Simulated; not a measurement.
A relaxation computed with an electronic-structure code, from input to last step.

```yaml
crystal:
  lattice:
    - [0.0, 2.7582738525, 2.7582738525]
    - [2.7582738525, 0.0, 2.7582738525]
    - [2.7582738525, 2.7582738525, 0.0]
  atoms:
    - { symbol: Zn, position: [0.25, 0.25, 0.25] }
    - { symbol: Zn, position: [0.75, 0.75, 0.75] }
    - { symbol: Mo, position: [0.0, 0.0, 0.0] }
basis:
  ecutwfc: 420
kpoints:
  mp_grid: { grid: [6, 6, 6] }
hamiltonian:
  xc: pbe
scf:
  occupations: { method: gaussian, width: 0.1 }
  lower_state_search: "off"
output:
  forces: true
  stress: true
  eigenvalues: true
relax:
  adjacent_minimum: "off"
  f_tol: 0.04
  max_steps: 70
  cell: { stress_tol: 0.4 }
```

```bash
dft run input.yaml --threads 1 --pin off --max-ram 2560MiB --backend cpu --events-out ev --progress --plain --runs-dir out
```

All numbers below come from an electronic-structure code, DFT PBE, scalar-relativistic, plane waves, PAW.

Of 6 frames 6 are shown, positions in Å and forces in eV/Å; the SCF threshold varies from step to step. The basis is chosen afresh for the last frame, the zero of the energies, and at times for earlier ones too; energy and pressure step there, also at an unchanged geometry. Here that happened at step 6 (-5 meV/atom, 0.4 GPa); the frames before carry an error of that size.

```xyz
3
Lattice="0.0000 2.7583 2.7583 2.7583 0.0000 2.7583 2.7583 2.7583 0.0000" Properties=species:S:1:pos:R:3:forces:R:3 pbc="T T T" step=1 free_energy_over_end_meV_per_atom=453.37 pressure_GPa=45.19
Zn    1.3791    1.3791    1.3791    0.0000    0.0000    0.0000
Zn    4.1374    4.1374    4.1374    0.0000    0.0000    0.0000
Mo    0.0000    0.0000    0.0000    0.0000    0.0000    0.0000
3
Lattice="0.0000 2.8927 2.8927 2.8927 0.0000 2.8927 2.8927 2.8927 0.0000" Properties=species:S:1:pos:R:3:forces:R:3 pbc="T T T" step=2 free_energy_over_end_meV_per_atom=80.07 pressure_GPa=14.33
Zn    1.4464    1.4464    1.4464    0.0000    0.0000    0.0000
Zn    4.3391    4.3391    4.3391    0.0000    0.0000    0.0000
Mo    0.0000    0.0000    0.0000    0.0000    0.0000    0.0000
3
Lattice="0.0000 2.9647 2.9647 2.9647 0.0000 2.9647 2.9647 2.9647 0.0000" Properties=species:S:1:pos:R:3:forces:R:3 pbc="T T T" step=3 free_energy_over_end_meV_per_atom=12.55 pressure_GPa=4.04
Zn    1.4824    1.4824    1.4824    0.0000    0.0000    0.0000
Zn    4.4471    4.4471    4.4471    0.0000    0.0000    0.0000
Mo    0.0000    0.0000    0.0000    0.0000    0.0000    0.0000
3
Lattice="0.0000 2.9950 2.9950 2.9950 0.0000 2.9950 2.9950 2.9950 0.0000" Properties=species:S:1:pos:R:3:forces:R:3 pbc="T T T" step=4 free_energy_over_end_meV_per_atom=5.28 pressure_GPa=0.59
Zn    1.4975    1.4975    1.4975    0.0000    0.0000    0.0000
Zn    4.4925    4.4925    4.4925    0.0000    0.0000    0.0000
Mo    0.0000    0.0000    0.0000    0.0000    0.0000    0.0000
3
Lattice="0.0000 3.0006 3.0006 3.0006 0.0000 3.0006 3.0006 3.0006 0.0000" Properties=species:S:1:pos:R:3:forces:R:3 pbc="T T T" step=5 free_energy_over_end_meV_per_atom=5.17 pressure_GPa=0.00
Zn    1.5003    1.5003    1.5003    0.0000    0.0000    0.0000
Zn    4.5009    4.5009    4.5009    0.0000    0.0000    0.0000
Mo    0.0000    0.0000    0.0000    0.0000    0.0000    0.0000
3
Lattice="0.0000 3.0006 3.0006 3.0006 0.0000 3.0006 3.0006 3.0006 0.0000" Properties=species:S:1:pos:R:3:forces:R:3 pbc="T T T" step=6 free_energy_over_end_meV_per_atom=0.00 pressure_GPa=0.38
Zn    1.5003    1.5003    1.5003    0.0000    0.0000    0.0000
Zn    4.5009    4.5009    4.5009    0.0000    0.0000    0.0000
Mo    0.0000    0.0000    0.0000    0.0000    0.0000    0.0000
```

The start puts this composition into another compound's structure type, which needn't suit it. At the end the space group is Fm-3m (tolerance 0.05 Å).

It took 6.6 s on 1 thread of Arm Neoverse V2, on a shared host, peak memory 0.32 GiB.

The k mesh is coarse.